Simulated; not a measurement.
A starting guess for Sn:

```
CELL_PARAMETERS angstrom
     -2.91590     2.91590     1.59095
      2.91590    -2.91590     1.59095
      2.91590     2.91590    -1.59095
ATOMIC_POSITIONS crystal
  Sn 0.75000 0.25000 0.50000
  Sn 0.00000 0.00000 0.00000
```

**Question.** What pressure does PBE+D3(BJ) (plane waves, PAW) find here?

**Answer.** 0.3 GPa.

**Question.** Cell and atoms are relaxed under the start's symmetry. What changes?

**Answer.** The volume grows by 0.5 % and the energy changes by 0 meV/atom; space group I4_1/amd. Structure at the end of this first relaxation, on a 12×12×12 k-mesh:
```
CELL_PARAMETERS angstrom
     -2.92526     2.92526     1.58884
      2.92526    -2.92526     1.58884
      2.92526     2.92526    -1.58884
ATOMIC_POSITIONS crystal
  Sn 0.75000 0.25000 0.50000
  Sn 0.00000 0.00000 0.00000
```

Symmetry was held in the PBE+D3(BJ) relaxation. The pairwise dispersion correction was not fitted to metals. Scalar-relativistic: spin–orbit coupling is off unless named, which matters more the heavier the elements.

Potentials: the later of the program's two PAW sets.
